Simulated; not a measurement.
**Computed properties of Ge2Mo**

Ge₂Mo:
Space group Fddd, origin choice 1 (No. 70); a = 4.781 Å, b = 8.415 Å, c = 8.889 Å, α = β = γ = 90.00°

| atom | site | symmetry | x | y | z |
|---|---|---|---|---|---|
| Ge | 16f | .2. | 0.0000 | 0.3351 | 0.0000 |
| Mo | 8a | 222 | 0.0000 | 0.0000 | 0.0000 |
(The calculation used a cell of 6 atoms; values per cell refer to that cell.)

Space group Fddd (No. 70); conventional cell a = 4.7811 Å, b = 8.4145 Å, c = 8.8888 Å, α = β = γ = 90.00°.

Method: PBEsol in a plane-wave PAW code. Geometry: relaxed at this level of theory. Other levels are named where they apply.

**Cell and energy**

```yaml
volume_per_atom: 14.90 Å³
density: 8.96 g/cm³
Formation energy from the elements (no fitted shifts): -0.14 eV/atom
```

**Electronic structure**

```yaml
electronic_character: metallic (no gap)
Density of states at the Fermi level: 0.38 states/eV per atom (mean over ±0.08 eV)
```

**Mechanics**

```yaml
Bulk modulus (Birch–Murnaghan fit): 149 GPa
Pressure derivative B′: 7.4
```

The cell is a constructed one: a structure type filled with these elements; neither database checked (COD, Materials Project) lists it. COD files the formula under space group No. 62. Whether it is the stable phase at ambient conditions was not checked. The PBEsol relaxation kept the symmetry of its start; its stability against distortions is not shown here. No spin polarisation was allowed. The references are the lowest solids computed at this level, not always the standard phases. Scalar-relativistic: spin–orbit coupling is off unless named, which matters more the heavier the elements.

Potentials: the earlier of the program's two PAW sets. The files were generated under PBE; for other functionals the program regenerates the frozen cores, and for LDA and PBEsol the local potential too.
